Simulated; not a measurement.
# MnPt₃: how the k-point mesh moves the results

These are results of an electronic-structure code, DFT PBEsol, scalar-relativistic, plane waves, PAW, not measurements.

```
Mn Pt
1.0
     3.87537   -0.04037    0.01494
    -0.04037    3.84731    0.00705
     0.01494    0.00705    3.92004
Mn Pt
1 3
Direct
  0.99784 0.99780 0.98333
  0.98868 0.52598 0.51306
  0.50847 0.99803 0.48846
  0.51261 0.49651 0.00577
```

```
plane-wave cutoff                               : 420 eV
occupation rule                                 : Gaussian smearing, 0.1 eV
list of starting moments (μB, in atom order)    : 4.11 0.16 0.16 0.16
check for lower electronic states after the SCF : on
```

The atoms are held and the k-point mesh is swept. Energies are extrapolated to zero smearing and count from the reference run, 8×8×8. The cell was strained and its atoms displaced at random, so that forces don't vanish. The meshes are Γ-centred. Spin–orbit coupling is left out. Pressure is positive in compression.

Times are rough; the reference took 6 min on 1 thread of Intel(R) Xeon(R) Processor @ 2.50GHz (Skylake/Cascade Lake), on a shared host, peak memory 1.1 GiB.

**Question.** One run gave ΔE = 9.68 meV/atom and P = 0.78 GPa. Which k-point mesh did it use, of 1×1×1, 2×2×2, 4×4×4, 6×6×6?

**Answer.** 6×6×6. All runs:

```tsv
mesh	ΔE (meV/atom)	P (GPa)	largest change of a force component (eV/Å)	cell moment (μB)	irreducible points	wall time (s)
1×1×1	3552	66.81	3.890	10.07	1	5.8
2×2×2	45.2	-0.52	0.131	4.39	8	13
4×4×4	13.9	0.03	0.054	4.30	36	57
6×6×6	9.68	0.78	0.079	4.09	112	170
8×8×8	0.00	0.52	0.000	4.18	260	360
```

The check for lower electronic states wasn't made in the run 1×1×1. Moments started parallel; other magnetic orders weren't tried and can lie lower.